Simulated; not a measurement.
The relaxed structure here is a generated cell of Ti: the first start was made by placing the elements on the sites of a structure type, and the end was not matched to a known phase here, so it may be hypothetical. Known forms of Ti include space group No. 194.

One stationary structure of Ti. Space group P6/mmm (No. 191). Computed with PBE (plane waves to 420 eV, PAW, scalar-relativistic).

```cif
data_Ti3
_chemical_formula_sum 'Ti3'
_space_group_name_H-M_alt 'P 1'
_space_group_IT_number 1
_cell_length_a 4.57938
_cell_length_b 4.57938
_cell_length_c 2.83162
_cell_angle_alpha 90.000
_cell_angle_beta 90.000
_cell_angle_gamma 120.000
loop_
_space_group_symop_operation_xyz
  'x, y, z'
loop_
_atom_site_label
_atom_site_type_symbol
_atom_site_fract_x
_atom_site_fract_y
_atom_site_fract_z
_atom_site_occupancy
Ti1 Ti 0.00000 0.00000 0.00000 1
Ti2 Ti 0.33333 0.66667 0.50000 1
Ti3 Ti 0.66667 0.33333 0.50000 1
```

```yaml
volume_per_atom: 17.14 Å³
density: 4.64 g/cm³
shortest_distances: Ti–Ti 2.64 Å
k-mesh: 12×12×16
```

No spin polarisation in the result.

The run could not lose the symmetry of its start: the end is stationary, and may be a saddle point rather than a minimum.

All atoms sit on sites fixed by symmetry, so only the cell could relax.
